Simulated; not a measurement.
CoLi5Nb5O18Ti:
```
CELL_PARAMETERS angstrom
      5.16960     0.00000     0.00000
     -2.58480     4.47700     0.00000
      0.00000     0.00000    13.99045
ATOMIC_POSITIONS crystal
  Co 0.00000 0.00000 0.20863
  Li 0.66667 0.33333 0.04465
  Li 0.66667 0.33333 0.55870
  Li 0.33333 0.66667 0.38989
  Li 0.33333 0.66667 0.88964
  Li 0.00000 0.00000 0.72397
  Nb 0.33333 0.66667 0.16418
  Nb 0.66667 0.33333 0.33860
  Nb 0.00000 0.00000 0.50398
  Nb 0.33333 0.66667 0.67013
  Nb 0.66667 0.33333 0.83651
  O  0.03326 0.71336 0.10515
  O  0.68009 0.96674 0.10515
  O  0.00591 0.36745 0.27018
  O  0.28664 0.31991 0.10515
  O  0.36155 0.99409 0.27018
  O  0.63255 0.63845 0.27018
  O  0.70416 0.04591 0.43585
  O  0.34175 0.29584 0.43585
  O  0.67499 0.71348 0.60191
  O  0.95409 0.65825 0.43585
  O  0.03849 0.32501 0.60191
  O  0.28652 0.96151 0.60191
  O  0.37234 0.38035 0.76801
  O  0.00802 0.62766 0.76801
  O  0.34041 0.04789 0.93493
  O  0.61965 0.99198 0.76801
  O  0.70748 0.65959 0.93493
  O  0.95211 0.29252 0.93493
  Ti 0.00000 0.00000 0.99105
```
Starting moments (μB, in the order of the atoms Co Li Li Li Li Li Nb Nb Nb Nb Nb O O O O O O O O O O O O O O O O O O Ti): 2.5 0.0 0.0 0.0 0.0 0.0 0.0 0.1 0.0 0.0 0.0 0.1 0.1 0.1 0.1 0.1 0.1 0.0 0.0 0.0 0.0 0.0 0.0 0.0 0.0 0.0 0.0 0.0 0.0 0.0.

Relaxed with PBE. Special points in fractions of this cell's reciprocal vectors: Γ (0.000, 0.000, 0.000); M (0.500, 0.000, 0.000); K (0.333, 0.333, 0.000); A (0.000, 0.000, 0.500); L (0.500, 0.000, 0.500); H (0.333, 0.333, 0.500); H2 (0.333, 0.333, -0.500).

**Question.** List the band energies nearest the valence-band maximum at these points for the unnamed program at the PBE level (PAW).

**Answer.** In eV from the valence-band maximum; about four levels below and three above (degenerate sets whole), none deeper than 8.9 eV; points with the same levels are listed once.

```tsv
k	below	above
Γ ↑	-1.30 -1.30 -0.68 -0.68	1.64 1.64 1.93
M ↑	-1.46 -1.27 -0.73 -0.63	1.63 1.91 2.01
K ↑	-1.38 -1.37 -0.80 -0.56	1.76 1.81 1.81
A ↑	-1.30 -1.30 -0.68 -0.68	1.71 1.71 1.93
L ↑	-1.45 -1.26 -0.73 -0.64	1.66 1.93 2.04
H ↑	-1.37 -1.37 -0.81 -0.57	1.81 1.88 1.91
Γ ↓	-1.52 -1.52 -0.05 -0.05	0.66 1.39 1.39
M ↓	-1.78 -1.59 -0.15 0.00	0.60 1.51 1.65
K ↓	-1.75 -1.66 -0.16 -0.04	0.56 1.37 1.70
A ↓	-1.51 -1.51 -0.05 -0.05	0.66 1.40 1.40
L ↓	-1.79 -1.59 -0.15 0.00	0.60 1.50 1.63
H ↓	-1.77 -1.67 -0.16 -0.04	0.56 1.37 1.72
```

Space group P3. The start of the workflow was typed in or built on a structure type; neither database checked (COD, Materials Project) lists it. Whether it is the stable phase at ambient conditions was not checked. Symmetry was held in the PBE relaxation; its stability against distortions is not shown here. Magnetic state: ferromagnetic, the only order run, not a proven ground state. No Hubbard U is applied. Spin–orbit coupling is left out wherever it is not named.

Potentials: the later of the program's two PAW sets.
